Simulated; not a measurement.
VBiO4 in space group I4_1/a (No. 88; V on 4b, Bi on 4a, O on 16f) under volume change, plane-wave PAW LDA, shape and atoms relaxed at each volume.

```csv
V (Å³/atom),E − E(relaxed) (meV/atom),P (GPa),gap on the k-mesh (eV)
11.110,54.3,17.10,1.62
11.476,22.9,10.54,1.78
11.843,5.4,4.87,1.92
12.209,0.0,0.01,2.05
12.575,4.8,-4.10,2.15
12.941,18.3,-7.58,2.23
13.308,39.0,-10.44,2.29
```

### Question
What does a third-order Birch–Murnaghan fit give for V₀, B₀ and B′?

### Answer
V₀ = 12.21 Å³/atom, B₀ = 147 GPa, B′ = 4.4.

### Question
How does the gap respond to pressure near equilibrium?

### Answer
dE_g/d ln V ≈ 3.7 eV, so dE_g/dP = −(dE_g/d ln V)/B₀ ≈ -25 meV/GPa (for the gap sampled on this mesh).

Symmetry was held in the LDA relaxation; of distortions, only those at the zone centre were tested. No spin polarisation was allowed. No Hubbard U is applied. Scalar-relativistic: spin–orbit coupling is off unless named, which matters more the heavier the elements.

Potentials: the later of the program's two PAW sets.
